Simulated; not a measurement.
Zr$_{2}$F$_{2}$N:
```yaml
crystal:
  lattice:
    - [3.29705, 0.00000, 0.00000]
    - [-1.64853, 2.85533, 0.00000]
    - [0.00000, 0.00000, 36.00000]
  atoms:
    - { symbol: F, position: [0.33333, 0.66667, 0.43086] }
    - { symbol: Zr, position: [0.66667, 0.33333, 0.46773] }
    - { symbol: N, position: [0.00000, 0.00000, 0.50000] }
    - { symbol: Zr, position: [0.33333, 0.66667, 0.53227] }
    - { symbol: F, position: [0.66667, 0.33333, 0.56914] }
```
The layer is periodic in x and y and isolated along z.

Relaxed with PBE. Special points in fractions of this cell's reciprocal vectors: Γ (0.000, 0.000, 0.000); M (0.500, 0.000, 0.000); K (0.333, 0.333, 0.000).

### Question
List the band energies nearest the Fermi level at these points for PBE (plane waves, PAW).

### Answer
In eV from the Fermi level; about four levels below and three above (degenerate sets whole), none deeper than 8.9 eV; points with the same levels are listed once.

```json
[
 {"k": "Γ", "below": "-5.35 -5.35 -0.57 -0.57", "above": "0.30 1.17 1.22"},
 {"k": "M", "below": "-5.80 -5.28 -5.26 -2.72", "above": "1.68 1.95 2.23"},
 {"k": "K", "below": "-5.36 -0.17 -0.04 -0.04", "above": "2.22 2.77 2.77"}
]
```

Space group P-3m1 (M2XT2 MXene (fcc sites)-type). The layer was typed in or built on a layer type; whether it exists free-standing was not checked. The PBE relaxation kept the symmetry of its start; whether a distortion lowers the energy is not shown. The workflow began spin-polarised and lost its moments. Scalar-relativistic: spin–orbit coupling is off unless named, which matters more the heavier the elements.

Potentials: the later of the program's two PAW sets.
